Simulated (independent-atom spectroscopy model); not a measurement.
Ion backscattering of EuSi₂Pd₂

Material: EuSi₂Pd₂, density 7.826 g/cm³ (from a DFT-relaxed cell). Simulated ion backscattering from a thin film (Rutherford cross sections with L'Ecuyer screening, mean atomic weights, no energy loss or resonances); ideal resolution, and atoms about as light as the ion give no peak.

Conditions: 2 MeV ⁴He ions, scattering angle 150°.

```tsv
energy (keV)	assignment	relative intensity	kinematic factor	cross section (b/sr)
1170	Si	9.0	0.5852	0.281
1738	Pd	100.0	0.8690	3.12
1813	Eu	93.5	0.9064	5.83
```

**Question.** How do the shares of the listed intensity compare with the atomic fractions?

**Answer.** Pd: 49.4 % of the intensity, 40.0 % of the atoms; Eu: 46.2 % of the intensity, 20.0 % of the atoms; Si: 4.5 % of the intensity, 40.0 % of the atoms. The Rutherford cross section grows roughly as Z².
